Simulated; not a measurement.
## ZrSe (P-6m2), an elastic constant from a strain scan

These are results of DFT PBE, scalar-relativistic, plane waves, PAW, not measurements. The runs took a 420 eV cutoff, a Γ-centred 15×15×14 mesh and Gaussian smearing (0.15 eV). No spin polarisation. Energies are free energies at this smearing, counted from the undisturbed cell; pressure is positive in compression.

Reference structure (as given, not relaxed at this level; it stands at 0.4 GPa, and it needn't be the usual structure):

```
CELL_PARAMETERS angstrom
3.57759 0.00000 0.00000
-1.78879 3.09828 0.00000
0.00000 0.00000 3.62877
ATOMIC_POSITIONS crystal
Zr 0.33333 0.66667 0.00000
Se 0.66667 0.33333 0.50000
```

The cell is strained by ε times the Voigt pattern (1, 1, 0, 0, 0, 0) (xx, yy, zz, yz, xz, xy; engineering shear) with fractional coordinates fixed. The cell holds 2 atoms in V0 = 40.22 Å³. The stress column is τ = (1/V0) dE/dε, got from the stress tensor σ (compression positive) at each point as −det(1 + εP) σ : P(1 + εP)⁻¹, with P the pattern as a tensor.

| ε | ΔE (meV/atom) | τ (GPa) |
| --- | --- | --- |
| -0.0400 | 57.542 | -23.542 |
| -0.0300 | 32.060 | -17.137 |
| -0.0200 | 14.332 | -11.182 |
| -0.0100 | 3.813 | -5.645 |
| 0.0000 | 0.000 | -0.494 |
| 0.0100 | 2.424 | 4.297 |
| 0.0200 | 10.646 | 8.748 |
| 0.0300 | 24.250 | 12.873 |
| 0.0350 | 32.944 | 14.819 |
| 0.0400 | ? | ? |

**Question.** Which combination of elastic constants does this scan measure, and how large is it?

**Answer.** For small ε, τ = τ0 + Kε with K = pᵀCp, which for this pattern is C11 + C22 + 2 C12 in the Cartesian frame shown. The parabola through τ at ε = -0.0100, 0 and 0.0100 has slope K = 497 GPa at zero. The energies per cell, E = NΔE, of the same two points give K = 2[E(ε₊)/ε₊ − E(ε₋)/ε₋]/[(ε₊ − ε₋)V0] = 497 GPa, in agreement.

**Question.** Predict the withheld row at ε = 0.0400 from the harmonic law, and compare.

**Answer.** ΔE = V0(τ0 ε + Kε²/2)/N = 47.438 meV/atom and τ = 19.39 GPa. The calculation gives 42.835 meV/atom and 16.69 GPa: the energy lies 10 % below the harmonic value, as bonds soften when stretched.

In a metal these slopes depend on the k mesh and the smearing.

Cost: 10 of the runs behind this (PBE single point; inputs of 2 atoms) needed 6.1 to 8.1 s of wall time each (median 6.7 s), on one thread (processor not recorded). The program was a development build.
